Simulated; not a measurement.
## TlSn under strains and displacements

Theory: DFT PBEsol, scalar-relativistic, plane waves, PAW.

Plane waves to 420 eV, a k mesh through Γ of 12×12×10 on the computed 2-atom cell and Gaussian smearing (0.10 eV); no spin polarisation.

Reference cell:

```
Tl Sn
1.0
     3.61473    0.00000    0.00000
     0.00000    3.61473    0.00000
     0.00000    0.00000    4.37500
Tl Sn
1 1
Cartesian
  0.0000 0.0000 0.0000
  1.8074 1.8074 2.1875
```

Each variant moves atoms of this cell by the vectors given, if any (Å), and then applies a symmetric strain (tensor components, Cartesian axes). The reference cell isn't relaxed at this level. Energies are per atom at zero smearing, counted from the lowest variant. Pressure is positive in compression.

1. strain (xx yy zz yz xz xy, %) 0.65 0.65 2.15 0.00 0.00 0.00
2. strain (xx yy zz yz xz xy, %) -1.76 -1.76 4.23 0.00 0.00 0.00
3. strain (xx yy zz yz xz xy, %) 6.19 6.19 0.19 0.00 0.00 0.00

| result | ΔE (meV/atom) | P (GPa) |
| --- | --- | --- |
| A | 18.2 | -2.80 |
| B | 0.0 | -1.78 |
| C | 94.8 | -5.08 |

Task: Which variant gave which result?

Result: A is 1, B is 2, C is 3. The pressure falls as the cell grows: from the smallest volume to the largest the variants are 2, 1, 3.

Spin–orbit coupling is left out, which can shift energies with elements as heavy as these.

Run times: 3 timed runs behind this (PBEsol single point; inputs of 2 atoms) took 17 to 24 s of wall time each, on one thread (processor not recorded). Launch command: `dft run input.yaml --threads 1 --pin off --max-ram 1331MiB --backend cpu --events-out ev --progress --plain --runs-dir out`. The program was a development build.
